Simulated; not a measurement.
Formation energies at 0 K from plane-wave PAW PBE, against the elements in the same set-up, with no fitted corrections:

| phase | ΔH_f (eV/atom) |
|---|---|
| AgPt3, Cu3Au type | 0.028 |
| AgPt, P-6m2 (Ag on 1b, Pt on 1e) | -0.043 |

**Question.** Is Ag3Pt, Cu3Au type stable against these phases and the elements? Estimate its formation energy too.

**Answer.** Its ΔH_f is 0.006 eV/atom. The lowest competing mixture is 0.50 AgPt + 0.50 Ag (fractions of atoms) at -0.021 eV/atom, so it lies 28 meV/atom above it and would decompose. The full set behind this holds at least three quarters of the ordered compounds of these elements in the selection from the Crystallography Open Database that was checked; others could change the result.

Standing as an ambient phase not checked: Ag3Pt, Cu3Au type; AgPt3, Cu3Au type; AgPt, P-6m2 (Ag on 1b, Pt on 1e). Perhaps ordered models of mixed-site phases: AgPt, P-6m2 (Ag on 1b, Pt on 1e). All cells were relaxed under the symmetry of their starts (and spin orders); stability against distortions was not tested throughout. Rows with no word on spin ran without spin polarisation. Spin–orbit coupling is left out wherever it is not named.

Potentials: the later of the program's two PAW sets.

Formation energies count from the lowest solids of the elements computed at the same level, not from gases.
